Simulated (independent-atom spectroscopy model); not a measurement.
X-ray reflectivity of Sn / SiC

Model calculation of the specular X-ray reflectivity by Parratt recursion with Névot-Croce roughness and Henke factors; no beam divergence or background; θ is the grazing angle of incidence, not 2θ. Photon energy 8047.8 eV; layers from the top.

```tsv
layer	density (g/cm³)	thickness (nm)	roughness of its top (nm)
Sn	6.92	41.5	0.44
SiC	3.21	substrate	0.79
```

| θ (°) | log₁₀ R |
| --- | --- |
| 0.07 | -0.02 |
| 0.09 | -0.03 |
| 0.11 | -0.03 |
| 0.13 | -0.04 |
| 0.15 | -0.05 |
| 0.17 | -0.05 |
| 0.19 | -0.06 |
| 0.21 | -0.07 |
| 0.23 | -0.08 |
| 0.25 | -0.10 |
| 0.27 | -0.11 |
| 0.29 | -0.14 |
| 0.31 | -0.18 |
| 0.33 | -0.24 |
| 0.35 | -0.39 |
| 0.37 | -0.63 |
| 0.39 | -0.81 |
| 0.41 | -1.10 |
| 0.43 | -1.11 |
| 0.45 | -1.23 |
| 0.47 | -1.54 |
| 0.49 | -1.55 |
| 0.51 | -1.50 |
| 0.53 | -1.68 |
| 0.55 | -1.98 |
| 0.57 | -1.92 |
| 0.59 | -1.82 |
| 0.61 | -1.96 |
| 0.63 | -2.27 |
| 0.65 | -2.31 |
| 0.67 | -2.14 |
| 0.69 | -2.17 |
| 0.71 | -2.41 |
| 0.73 | -2.65 |
| 0.75 | -2.52 |
| 0.77 | -2.40 |
| 0.79 | -2.49 |
| 0.81 | -2.77 |
| 0.83 | -2.91 |
| 0.85 | -2.74 |
| 0.87 | -2.65 |
| 0.89 | -2.77 |
| 0.91 | -3.05 |
| 0.93 | -3.14 |
| 0.95 | -2.96 |
| 0.97 | -2.89 |
| 0.99 | -3.02 |
| 1.01 | -3.28 |
| 1.03 | -3.35 |
| 1.05 | -3.18 |

The reflectivity stays below one half from 0.35° on. Away from its ends the grid shows 7 minima deeper than 0.02 in log₁₀ R, and log₁₀ R is -3.2 at 1.05°.
